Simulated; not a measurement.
**Lu4Se and its competing phases**

Level of theory: DFT PBE, scalar-relativistic, plane waves, PAW. All cells share a 420 eV cutoff and Γ-centred k meshes spaced at most about 0.3 Å⁻¹ (about 0.25 or finer for metals, 2π included). No spin polarisation.

Energies over the elements count from the elements' standard structures at the same level, with no fitted energy shifts.

Temperature and zero-point effects are left out. In LuSe Fm-3m an odd number of electrons in the primitive cell allows no gap without spin; a larger cell or a magnetic state could open one. The reference form of Se is held partly by dispersion forces, which this level lacks.

The competitors are the elements and 2 reference phases of this chemical system (from databases or known types: Lu2Se3, LuSe), relaxed at the same level; other known phases may be missing.

The candidate was reached from: random cell.

```
Lu Se
1.0
     5.30423    0.00000    0.00000
     0.00000    5.30423    0.00000
     0.00000    0.00000    5.30423
Lu Se
4 1
Direct
  0.00000 0.50000 0.50000
  0.50000 0.00000 0.50000
  0.50000 0.50000 0.00000
  0.00000 0.00000 0.00000
  0.50000 0.50000 0.50000
```

**Question.** Is it stable, and against what?

**Answer.** Not stable. Its formation energy is -0.304 eV/atom. The lowest competing mixture at this composition is this:

```
phase      space group             source  share of atoms  ΔE_f (eV/atom)
   Lu                -            element          0.6000           0.000
 LuSe  Fm-3m (No. 225)  Materials Project          0.4000          -1.522
```

The mixture lies at -0.609 eV/atom, and the candidate lies 0.30 eV/atom above it. The candidate matches no cell in the subsets of the Crystallography Open Database and the Materials Project at hand. The margin is far too high for a likely synthesis.
